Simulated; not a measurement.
**A decomposition energy, worked out: LuTe3**

Method: DFT PBE, scalar-relativistic, plane waves, PAW. Settings: cutoff 420 eV, Γ-centred meshes spaced at most about 0.3 Å⁻¹, and about 0.25 Å⁻¹ or finer for metals (2π included), Gaussian smearing. No spin polarisation.

Energies over the elements count from the elements' standard structures at the same level, with no fitted energy shifts.

Temperature and zero-point effects are left out. Spin–orbit coupling, which can matter for Te, is left out. The reference form of Te is held partly by dispersion forces, which this level lacks.

A trial structure of LuTe3 (reached from: TbH3 type (P6_3/mmc); relaxed: space group P6_3/mmc (No. 194), a = 5.268 Å, c = 9.898 Å) has a formation energy of -0.488 eV/atom. At its composition the lowest mixture among the elements and 6 reference phases computed alike (others may be missing) consists of these:

```csv
phase,source,ΔE_f (eV/atom)
Te (solid),element,0.000
Lu2Te3 (Fddd),Materials Project,-1.314
```

**Question.** Write the balanced decomposition and find its energy per atom, per formula unit and per mole of formula units.

**Answer.** Balancing Lu and Te gives 2 LuTe3 → 3 Te + Lu2Te3. The left side holds 8 atoms, and the products take 3/8 (Te) and 5/8 (Lu2Te3) of them. The mixture therefore lies at 3/8 × (0.000) + 5/8 × (-1.314) = -0.821 eV/atom. The reaction energy is -0.821 − (-0.488) = -0.333 eV/atom. Times 4 atoms that is -1.332 eV per LuTe3, and times 96.485 it is -129 kJ per mole of LuTe3. Decomposition is downhill, so the trial structure is unstable against this mixture.
